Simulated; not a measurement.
Input and command of a calculation (plane waves; scalar-relativistic PAW potentials unless the input names others):

```yaml
crystal:
  lattice:
    - [0.0, 4.2578773968, 4.2578773968]
    - [4.2578773968, 0.0, 4.2578773968]
    - [4.2578773968, 4.2578773968, 0.0]
  atoms:
    - { symbol: K, position: [0.25, 0.25, 0.25] }
    - { symbol: K, position: [0.75, 0.75, 0.75] }
    - { symbol: Ga, position: [0.0, 0.0, 0.0] }
    - { symbol: Ag, position: [0.5, 0.5, 0.5] }
    - { symbol: F, position: [0.2450968831, 0.2010608571, 0.7989391429] }
    - { symbol: F, position: [0.2010608571, 0.7989391429, 0.7549031169] }
    - { symbol: F, position: [0.7989391429, 0.7549031169, 0.2450968831] }
    - { symbol: F, position: [0.2230788701, 0.7769211299, 0.2230788701] }
    - { symbol: F, position: [0.7769211299, 0.2230788701, 0.7769211299] }
    - { symbol: F, position: [0.7549031169, 0.2450968831, 0.2010608571] }
basis:
  ecutwfc: 420
kpoints:
  mp_grid: { grid: [6, 6, 6] }
hamiltonian:
  xc: pbesol
scf:
  occupations: { method: fixed }
  max_iter: 60
output:
  forces: true
  eigenvalues: true
  stress: true
```

```bash
dft run input.yaml --threads 2 --pin off --max-ram 5120MiB --backend cpu --events-out ev --progress --plain --runs-dir out
```

Abridged log:
```
Basis set: ecut = 420 eV, 2975 PW (Γ), exchange–correlation on 90×90×90 points (8 copies of the dense FFT grid, shifted against one another)
Bands: 56, of which v1, the nominal top of the filled ones, is band 46 counted from 1 (45 counted from 0)
Symmetry: 8 space group operations
k-points: 30 of 216 (time reversal used)
SCF iter   1: F=—  HF=-19107.414569 eV  |F-HF|=—  |Δ(HF+E_count)|=         —  Δρ=1.33e-2  dr2=1.75e-1  ethr=1.77e-3  ⟨swp⟩=4.7  Hψ=5401  notcnv=0  defer=212
SCF iter   2: F=—  HF=-19107.364421 eV  |F-HF|=—  |Δ(HF+E_count)|=   5.01e-2  Δρ=2.58e-3  dr2=3.93e-3  ethr=1.90e-4  ⟨swp⟩=2.0  Hψ=3183  notcnv=0  defer=237
SCF iter   3: F=—  HF=-19107.363823 eV  |F-HF|=—  |Δ(HF+E_count)|=   5.98e-4  Δρ=9.79e-4  dr2=1.02e-3  ethr=4.27e-6  ⟨swp⟩=2.0  Hψ=2636  notcnv=0  defer=179
automatic band count: iteration 3 solves 54 bands in place of 56: the levels show a gap, and the empty bands left out lie too high to hold charge; the band table lists the bands solved (type scf.n_extra_bands for more)
SCF iter   4: F=—  HF=-19107.363857 eV  |F-HF|=—  |Δ(HF+E_count)|=   3.40e-5  Δρ=3.66e-4  dr2=1.43e-4  ethr=1.11e-6  ⟨swp⟩=2.0  Hψ=2636  notcnv=0  defer=179
SCF iter   5: F=—  HF=-19107.363825 eV  |F-HF|=—  |Δ(HF+E_count)|=   3.20e-5  Δρ=8.64e-5  dr2=1.17e-5  ethr=1.55e-7  ⟨swp⟩=2.0  Hψ=2905  notcnv=0  defer=106
SCF iter   6: F=—  HF=-19107.363978 eV  |F-HF|=—  |Δ(HF+E_count)|=   1.54e-4  Δρ=3.22e-5  dr2=1.49e-6  ethr=1.27e-8  ⟨swp⟩=2.0  Hψ=2935  notcnv=0  defer=75
SCF iter   7: F=—  HF=-19107.363979 eV  |F-HF|=—  |Δ(HF+E_count)|=   4.47e-7  Δρ=9.65e-6  dr2=1.37e-7  ethr=1.62e-9  ⟨swp⟩=2.0  Hψ=2908  notcnv=0  defer=76
SCF iter   8: F=-19107.363979 eV  HF=-19107.363979 eV  |F-HF|=7.17e-9  |Δ(HF+E_count)|=   1.48e-7  Δρ=2.02e-6  dr2=5.80e-9  ethr=1.09e-10  ⟨swp⟩=12.1  Hψ=7614  notcnv=0
SCF 1 converged in 8 iterations: F = -19107.363979 eV  dr2 = 5.80e-9
SCF converged after 8 iterations
Free energy (F): -19107.363979 eV
Harris-Foulkes:  -19107.363979 eV  (|F-HF|=7.17e-9)
Internal energy: -19107.363979 eV  (E = F + TS)
E sigma→0 (E₀):  -19107.363979 eV
Fermi energy:    4.993165 eV
--- Forces (eV/Å), atoms counted from 1 ---
  atom   1  K      0.00000000     0.00000000     0.00000000
  atom   2  K      0.00000000     0.00000000     0.00000000
  atom   3  Ga     0.00000000     0.00000000     0.00000000
  atom   4  Ag     0.00000000     0.00000000     0.00000000
  atom   5  F      0.00000000    -0.24199502    -0.05215741
  atom   6  F      0.05215741     0.24199502     0.00000000
  atom   7  F      0.00000000    -0.24199502     0.05215741
  atom   8  F      0.00000000     0.04671906     0.00000000
  atom   9  F      0.00000000    -0.04671906     0.00000000
  atom  10  F     -0.05215741     0.24199502     0.00000000
--- Stress (GPa, compression-positive) ---
       -0.354218       0.000000       0.000000
        0.000000       0.105175       0.000000
        0.000000       0.000000      -0.354218
  P = ⅓ Tr σ = -0.2011 GPa (-2.011 kbar)
```

One setting here is unusual or wrong in general: fixed occupations typed without regard to the gap (scf.occupations: {"method": "gaussian", "width": 0.05} → {"method": "fixed"}). For this cell it did little harm to the result: the run converged in 8 SCF iterations (reference: 8) with an energy at zero smearing within 0.01 meV/atom of the reference's, pressure -0.20 GPa, largest force 0.248 eV/Å, gap on the mesh 2.05 eV. A reference run from the same start on usual settings converged with pressure -0.20 GPa, largest force 0.248 eV/Å, gap on the mesh 2.05 eV.

It took 5.5 s on 2 threads of Intel(R) Xeon(R) 6975P-C (Granite Rapids), on a shared host, peak memory 0.55 GiB.